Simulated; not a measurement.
MnSe:
```
CELL_PARAMETERS angstrom
      4.06958     0.00000     0.00000
      0.00000     4.06958     0.00000
      0.00000     0.00000     5.54837
ATOMIC_POSITIONS crystal
  Mn 0.00000 0.00000 0.00000
  Se 0.00000 0.50000 0.25000
  Mn 0.50000 0.50000 0.50000
  Se 0.50000 0.00000 0.75000
```
Starting moments (μB, in the order of the atoms Mn Se Mn Se): 4.2 0.0 -4.2 0.0.

x, y and z are the axes in which the lattice vectors are written.

Question: Give the high-frequency dielectric tensor and the Born effective charge tensors of the independent atoms from DFPT, PBEsol (plane waves, PAW).

Answer: 
ε∞:
```
9.88  0.00  0.00
0.00  9.88  0.00
0.00  0.00  10.5
```
Z* of atom 1 (Mn), rows: field, columns: displacement, in e:
```
1.96  0.00  0.00
0.00  1.96  0.00
0.00  0.00  1.63
```
Z* of atom 2 (Se), rows: field, columns: displacement, in e:
```
-1.96   0.00   0.00
 0.00  -1.96   0.00
 0.00   0.00  -1.63
```

Space group I-4m2. The workflow started from an entry of the Crystallography Open Database (COD), zinc-blende MnSe (F-43m, No. 216); this cell is that structure, distorted tetragonally by the antiferromagnetic order. COD files the formula under space group No. 186, 216, 225. Whether it is the stable phase at ambient conditions was not checked. The cell was relaxed with PBEsol under the symmetry of its start, as lowered by the spin order; of distortions, only those at the zone centre were tested. The final state is antiferromagnetic, chosen from 3 collinear starts compared on coarse meshes (ties went to the first, and starts can fall back to one state), not a proven ground state. No Hubbard U is applied. Spin–orbit coupling is left out wherever it is not named.

Potentials: the later of the program's two PAW sets.
